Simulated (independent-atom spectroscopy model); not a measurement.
# Angle-resolved photoemission from 2 nm Si₃N₄ on SiO₂

Calculated: angle-resolved photoelectron peak ratio of a uniform film on a substrate, with effective attenuation lengths from TPP-2M inelastic mean free paths (nominal band gaps) corrected for elastic scattering by the single-scattering albedo, Dirac-Hartree-Slater cross sections, magic-angle geometry in the dipole approximation. Angles are from the surface normal. Film Si₃N₄ (3 g/cm³) on SiO₂ (2.2 g/cm³), photon energy 5414.7 eV, peaks N 1s (film) and O 1s (substrate).

Attenuation lengths: 8.63 nm for the film peak in the film, 8.43 nm for the substrate peak in the film and 10.6 nm in the substrate.

The ratio is R = R∞·[1 − exp(−d/(L_f cos θ))]/exp(−d/(L_s cos θ)), with L_f and L_s the first two lengths and R∞ = 0.5447 the ratio of the bulk signals, which holds the third.

```
emission angle (°)  film/substrate ratio
                 0                 0.143
                10                 0.145
                20                 0.153
                30                 0.168
                40                 0.194
                45                 0.213
                50                 0.238
                55                 0.274
```
